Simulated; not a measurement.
This cell of hypothetical Ir (diamond) is off equilibrium:

```xyz
4
Lattice="0.0000 5.5062 5.5062 2.7531 2.7531 5.5062 2.7531 2.7531 0.0000" Properties=species:S:1:pos:R:3 pbc="T T T"
Ir     4.1296     9.8158     9.6358
Ir     4.1296     6.7027     6.8827
Ir     2.9331     8.2592     8.2592
Ir     2.5731     5.5062     5.5062
```

These are PBEsol (plane waves to 420 eV, PAW, scalar-relativistic) values and carry that method's errors. k mesh 15×15×15 (Γ-centred), Fermi-Dirac smearing 0.05 eV. Compression counts positive. With partly filled bands, energies and forces of such displacements shift with the k mesh and the smearing. Ir is run without spin polarisation. Ir was placed on the diamond prototype; in this space group it isn't among the measured cells at hand, so it is a hypothetical phase, unless it forms under other conditions; the measured ambient cells at hand have space group No. 225. Ir was relaxed with its symmetry unable to fall. Spin-orbit coupling is left out, though Ir is heavy.

Q: What forces act on the atoms (eV/Å, Cartesian)?

A: 
```json
[
 {"atom": "Ir1", "Fx": "0.000", "Fy": "-0.104", "Fz": "0.000"},
 {"atom": "Ir2", "Fx": "0.000", "Fy": "0.104", "Fz": "0.000"},
 {"atom": "Ir3", "Fx": "-0.104", "Fy": "0.000", "Fz": "0.000"},
 {"atom": "Ir4", "Fx": "0.104", "Fy": "0.000", "Fz": "0.000"}
]
```

Q: Give the stress tensor in GPa and the pressure.

A: 
```
   -2.4      0.0      0.0
    0.0     -2.4      0.0
    0.0      0.0     -2.4
```
The pressure, a third of the trace, is -2.4 GPa.

(A displaced cell: forces are minus the slopes of the energy, force constants its curvatures, and phonons follow from these.)
